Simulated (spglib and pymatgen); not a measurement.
Film: Ba2ZnN2, I4/mmm (No. 139), a = b = 4.1967 Å, c = 12.9837 Å, α = β = γ = 90.00°.

Substrate: InP, F-43m (No. 216), a = b = c = 5.9039 Å, α = β = γ = 90.00°; face (111).

Q: Find a small coincidence cell for low-index faces of Ba2ZnN2 on InP (111), and its misfit.

A: One answer among several that fit: lattice matching after Zur and McGill, cells up to 250 Å², about 3 % in length and 1 % in angle, strain as put on the film; geometry alone, chemistry at the interface ignored.

| film face | film meshes | substrate meshes | area (Å²) | side 1 (Å) | side 2 (Å) | angle (°) | strain 1 (%) | strain 2 (%) |
|---|---|---|---|---|---|---|---|---|
| (001) | 7 | 8 | 120.7 | 4.17 | 28.92 | 90.0 | -0.5 | -1.5 |
| (100) | 4 | 14 | 211.3 | 4.17 | 50.62 | 90.0 | -0.5 | -2.5 |
| (110) | 6 | 15 | 226.4 | 11.05 | 20.87 | 79.1 | +0.2 | -2.5 |
| (101) | 7 | 13 | 196.2 | 4.17 | 47.05 | 87.5 | -0.5 | -1.6 |

InP: Structure: Materials Project mp-20351, relaxed with DFT.

Structure: Materials Project mp-9307, relaxed with DFT. By spglib and pymatgen, symprec 0.01 Å.
